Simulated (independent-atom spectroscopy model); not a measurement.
**Tb₃SiCuSe₇: X-ray fluorescence**

Material: Tb₃SiCuSe₇, density 6.701 g/cm³ (from a DFT-relaxed cell). Calculated with the Sherman equation for a thick sample under monochromatic light: primary fluorescence only, ideal detector. Only a fixed set of main lines is modelled (Kα, Kβ; from Sc Lℓ, Lη, Lα, Lβ1-4,6,15, Lγ1-3; from Gd Mα and Mβ, which are rough), and Siegbahn partners within 80 eV are merged at their weighted mean. Lines under 1 keV or 0.3 % are left out.

Conditions: 15 keV photons, incidence 60°, take-off 40° from the surface.

```
energy (keV)  assignment  relative intensity  depth (μm)
       6.269    Tb Lα1,2                 8.0         3.8
       6.940      Tb Lβ4                 1.1         4.6
       6.977      Tb Lβ1                 5.9         4.6
       7.097      Tb Lβ3                 1.6         4.8
       7.367   Tb Lβ2,15                 1.8         5.1
       8.041    Cu Kα1,2                 4.9         3.9
       8.105      Tb Lγ1                0.87         3.9
       8.413    Tb Lγ2,3                0.51         3.6
       8.905    Cu Kβ1,3                0.61         3.6
      11.208    Se Kα1,2               100.0         5.1
      12.494    Se Kβ1,3                17.7         6.1
      12.652      Se Kβ2                0.99         6.2
```

The depth is the 1/e sampling depth of each line in this geometry.

No peak is listed for Si: its lines are not excited, lie outside the range or fall under the cut.
